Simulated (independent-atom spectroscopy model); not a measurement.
## Rb₅Co₂O₄: X-ray fluorescence

Material: Rb₅Co₂O₄, density 4.011 g/cm³ (from a DFT-relaxed cell). Calculated with the Sherman equation for a thick sample under monochromatic light: primary fluorescence only, ideal detector. Only a fixed set of main lines is modelled (Kα, Kβ; from Sc Lℓ, Lη, Lα, Lβ1-4,6,15, Lγ1-3; from Gd Mα and Mβ, which are rough), and Siegbahn partners within 80 eV are merged at their weighted mean. Lines under 1 keV or 0.3 % are left out.

Conditions: 20.216 keV photons, incidence 45°, take-off 45° from the surface.

| energy (keV) | assignment | relative intensity | depth (μm) |
| --- | --- | --- | --- |
| 6.925 | Co Kα1,2 | 3.8 | 10 |
| 7.649 | Co Kβ1,3 | 0.61 | 13 |
| 13.375 | Rb Kα1,2 | 100.0 | 22 |
| 14.958 | Rb Kβ1,3 | 17.5 | 25 |
| 15.185 | Rb Kβ2 | 2.0 | 25 |

The depth is the 1/e sampling depth of each line in this geometry.

No peak is listed for O: its lines are not excited, lie outside the range or fall under the cut.
